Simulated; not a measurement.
CoAs:
```cif
data_As2Co2
_chemical_formula_sum 'Co2 As2'
_space_group_name_H-M_alt 'P 1'
_space_group_IT_number 1
_cell_length_a 3.51058
_cell_length_b 3.51058
_cell_length_c 4.94791
_cell_angle_alpha 90.000
_cell_angle_beta 90.000
_cell_angle_gamma 120.000
loop_
_space_group_symop_operation_xyz
  'x, y, z'
loop_
_atom_site_label
_atom_site_type_symbol
_atom_site_fract_x
_atom_site_fract_y
_atom_site_fract_z
_atom_site_occupancy
Co1 Co 0.00000 0.00000 0.00000 1
Co2 Co 0.00000 0.00000 0.50000 1
As1 As 0.33333 0.66667 0.25000 1
As2 As 0.66667 0.33333 0.75000 1
```

Relaxed with PBEsol.

Which orbitals make up the states near the Fermi level in PBEsol (plane waves, PAW)?

Within 0.5 eV of the Fermi level: Co 3d 71 %, As 4p 23 %. Projections are on Löwdin-orthogonalised atomic valence shells; empty p or d shells of many metals are not among them.

Tabulate the density of states.

States/eV per cell of 4 atoms, in 0.25 eV bins, energy from the Fermi level.

```tsv
E (eV)	total	Co 3d	As 4p	Co 4s
-7.85	0.00	0.00	0.00	0.00
-7.60	0.00	0.00	0.00	0.00
-7.35	0.01	0.00	0.01	0.00
-7.10	0.71	0.08	0.51	0.09
-6.85	1.56	0.20	1.06	0.23
-6.60	1.61	0.20	1.13	0.19
-6.35	1.95	0.27	1.40	0.16
-6.10	2.14	0.36	1.49	0.16
-5.85	1.52	0.31	1.01	0.10
-5.60	1.35	0.32	0.84	0.08
-5.35	1.80	0.48	1.09	0.11
-5.10	1.51	0.43	0.89	0.09
-4.85	1.41	0.43	0.82	0.08
-4.60	1.68	0.57	0.95	0.08
-4.35	3.00	1.34	1.48	0.09
-4.10	4.32	2.07	2.00	0.13
-3.85	3.85	1.83	1.80	0.11
-3.60	3.15	1.54	1.46	0.05
-3.35	4.44	2.52	1.74	0.04
-3.10	9.41	5.65	3.35	0.10
-2.85	2.13	1.29	0.76	0.01
-2.60	2.21	1.68	0.48	0.00
-2.35	2.61	2.23	0.31	0.01
-2.10	2.63	2.39	0.15	0.01
-1.85	3.27	3.10	0.06	0.02
-1.60	4.24	4.06	0.05	0.03
-1.35	9.99	9.45	0.20	0.14
-1.10	6.88	6.41	0.24	0.07
-0.85	7.35	6.77	0.32	0.09
-0.60	4.00	3.47	0.36	0.06
-0.35	3.05	2.36	0.53	0.04
-0.10	2.45	1.76	0.54	0.02
0.15	2.63	1.75	0.67	0.03
0.40	2.40	1.53	0.68	0.02
0.65	2.24	1.35	0.69	0.02
0.90	2.10	1.18	0.67	0.02
1.15	2.45	1.27	0.83	0.03
1.40	1.82	0.85	0.73	0.02
1.65	1.27	0.54	0.57	0.02
1.90	1.89	0.76	0.86	0.07
2.15	2.11	0.78	1.03	0.07
2.40	1.90	0.68	0.96	0.08
2.65	1.83	0.60	1.00	0.06
2.90	1.73	0.52	1.00	0.06
3.15	1.98	0.54	1.22	0.07
3.40	1.74	0.48	1.08	0.06
3.65	1.89	0.50	1.25	0.04
3.90	1.24	0.34	0.83	0.02
4.15	0.46	0.12	0.31	0.00
4.40	0.09	0.02	0.05	0.01
4.65	0.11	0.01	0.01	0.07
```

Space group P6_3/mmc (NiAs type). The start of the workflow was typed in or built on a structure type; neither database checked (COD, Materials Project) lists it. COD files the formula under space group No. 63, so this cell is another polymorph or a model. Whether it is the stable phase at ambient conditions was not checked. Symmetry was held in the PBEsol relaxation; of distortions, only those at the zone centre were tested. The workflow began spin-polarised and lost its moments. The volume moved by -19 % from the start of the relaxation. Spin–orbit coupling is left out wherever it is not named.

Potentials: the earlier of the program's two PAW sets. The files were generated under PBE; for other functionals the program regenerates the frozen cores, and for LDA and PBEsol the local potential too.
